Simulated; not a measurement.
Starting cell, CrCuO₂ (delafossite type, space group R-3m):

```xyz
4
Lattice="1.4819 0.8556 5.6401 -1.4819 0.8556 5.6401 0.0000 -1.7111 5.6401" Properties=species:S:1:pos:R:3 pbc="T T T"
Cu     0.0000     0.0000     0.0000
Cr     0.0000     0.0000     8.4602
O      0.0000     0.0000     1.8295
O      0.0000     0.0000    15.0910
```

In this cell atom 1 (Cu, nearest neighbour O at 1.829 Å; its periodic images, 2.96 Å or more away, move with it) is moved by s towards the nearest neighbour, unit vector (0.000, 0.000, -1.000); all other atoms and the cell stay fixed.

These are PBEsol (plane waves to 420 eV, PAW, scalar-relativistic) values and carry that method's errors. k mesh 10×10×10 (Γ-centred), Fermi-Dirac smearing 0.05 eV. The energy includes the smearing's −TS. Left out: 2 of 11 points, with atoms too close for the PAW data. CrCuO2 is run spin-polarised and with no Hubbard U. CrCuO2 was relaxed with its symmetry unable to fall. Relaxed CrCuO2 ends ferromagnetic. The magnetic order is the one the run started from; other orders were not tried. ΔE is measured from the undisplaced structure.

```json
[
 {"s (Å)": "-0.296", "ΔE (meV/cell)": "withheld"},
 {"s (Å)": "-0.222", "ΔE (meV/cell)": "735"},
 {"s (Å)": "-0.148", "ΔE (meV/cell)": "306"},
 {"s (Å)": "-0.074", "ΔE (meV/cell)": "73"},
 {"s (Å)": "0.000", "ΔE (meV/cell)": "0"},
 {"s (Å)": "0.074", "ΔE (meV/cell)": "73"},
 {"s (Å)": "0.148", "ΔE (meV/cell)": "306"},
 {"s (Å)": "0.222", "ΔE (meV/cell)": "735"},
 {"s (Å)": "0.296", "ΔE (meV/cell)": "withheld"}
]
```

Q: Fit an even polynomial form (powers 2, 4) to the given rows and predict ΔE at s = -0.296.

A: Least squares on the 7 given rows: ΔE = (13200)·s² + (34710)·s⁴, in meV/cell with s in Å; root-mean-square residual 0.2 meV/cell. At -0.296 the fit gives 1423 meV/cell; the calculation gives 1427 meV/cell, so the extrapolation is off by -4 (-0.3 %). The quadratic term alone would give 1157 meV/cell.

(A displaced cell: forces are minus the slopes of the energy, force constants its curvatures, and phonons follow from these.)
